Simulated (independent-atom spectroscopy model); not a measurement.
Angle-resolved photoemission from 2 nm GaN on Si

Simulated: angle-resolved photoelectron peak ratio of a uniform film on a substrate, with effective attenuation lengths from TPP-2M inelastic mean free paths (nominal band gaps) corrected for elastic scattering by the single-scattering albedo, Dirac-Hartree-Slater cross sections, magic-angle geometry in the dipole approximation. Angles are from the surface normal. Film GaN (5.85 g/cm³) on Si (2.33 g/cm³), photon energy 1253.6 eV, peaks Ga 3p3/2 (film) and Si 2s (substrate).

Attenuation lengths: 1.80 nm for the film peak in the film, 1.74 nm for the substrate peak in the film and 2.33 nm in the substrate.

The ratio is R = R∞·[1 − exp(−d/(L_f cos θ))]/exp(−d/(L_s cos θ)), with L_f and L_s the first two lengths and R∞ = 1.457 the ratio of the bulk signals, which holds the third.

```tsv
emission angle (°)	film/substrate ratio
0	3.09
10	3.17
20	3.43
30	3.97
40	5.00
45	5.87
50	7.17
55	9.27
```
